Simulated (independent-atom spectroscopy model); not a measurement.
Simulated ion backscattering from a thin film (Rutherford cross sections with L'Ecuyer screening, mean atomic weights, no energy loss or resonances); ideal resolution, and atoms about as light as the ion give no peak. Conditions: 2.3 MeV ⁴He ions, scattering angle 165°.

Question: Which composition gives this spectrum?

```
energy (keV)  relative intensity
        1308                 9.0
        1984               100.0
        2062                84.9
```

In this model the signal per atom, relative to the largest, is 0.0529 for the peak at 1308, 0.589 for the peak at 1984, 1.00 for the peak at 2062.

A. NdSi₂Pd₂
B. Nd₂Si₃Pd
C. Nd₃Si₆Pd₂₀
D. NdSiPd₂

Answer: A. Assignments: 1308 Si, 1984 Pd, 2062 Nd. Intensity over signal per atom gives Si 9.0/0.0529 ≈ 170, Pd 100.0/0.589 ≈ 170, Nd 84.9/1.00 ≈ 85, in the ratio 2 : 2 : 1.
